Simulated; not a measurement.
Data:

TiCo:
```
TiCo
1.0
    2.93862     0.00000     0.00000
    0.00000     2.93862     0.00000
    0.00000     0.00000     2.93862
Ti Co
1 1
Direct
  0.00000   0.00000   0.00000
  0.50000   0.50000   0.50000
```
The run is spin-polarised.

This is the PBEsol-relaxed structure.

### Question
All from PBEsol (plane waves, PAW), unless another level is named. Give the magnetic order.

### Answer
ferromagnetic.

Space group Pm-3m (CsCl type). Symmetry was held in the PBEsol relaxation. Magnetic state: ferromagnetic, chosen from 3 collinear starts compared on coarse meshes (ties went to the first, and starts can fall back to one state), not a proven ground state.

Potentials: the later of the program's two PAW sets.
